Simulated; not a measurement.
CaAlSiH:
Space group P3m1 (No. 156); a = 4.1433 Å, b = 4.1433 Å, c = 4.6982 Å, α = 90.00°, β = 90.00°, γ = 120.00°

```tsv
atom	site	symmetry	x	y	z
Ca	1a	3m.	0.0000	0.0000	0.9999
Al	1c	3m.	0.6667	0.3333	0.4571
Si	1b	3m.	0.3333	0.6667	0.5659
H	1c	3m.	0.6667	0.3333	0.0838
```

Relaxed at zero pressure with plane-wave PAW PBE.

Task: The volume is lowered by 9 % and shape and atoms relax at that volume. What pressure results, and how do the axes share the change?

Result: 5.1 GPa; a -1.3 %, b -1.3 %, c -6.6 %; the energy rises by 23 meV/atom.

Task: The gap sampled on the k-mesh is 0.37 eV before. And after?

Result: 0.22 eV.

Task: Give the new structure.

Result: 
Space group P3m1 (No. 156); a = b = 4.0904 Å, c = 4.3868 Å, α = β = 90.00°, γ = 120.00°

```json
[
 {"atom": "Ca", "site": "1a", "symmetry": "3m.", "x": "0.0000", "y": "0.0000", "z": "0.0092"},
 {"atom": "Al", "site": "1c", "symmetry": "3m.", "x": "0.6667", "y": "0.3333", "z": "0.4672"},
 {"atom": "Si", "site": "1b", "symmetry": "3m.", "x": "0.3333", "y": "0.6667", "z": "0.5633"},
 {"atom": "H", "site": "1c", "symmetry": "3m.", "x": "0.6667", "y": "0.3333", "z": "0.0670"}
]
```

The phase is kept; no other phase was compared at this pressure.

The first step of the workflow began from a Materials Project structure, measured or hypothetical; the Crystallography Open Database copy checked does not list it. Its standing as an ambient phase is unchecked. The cell was relaxed with PBE under the symmetry of its start; whether a distortion lowers the energy is not shown.

Potentials: the later of the program's two PAW sets.
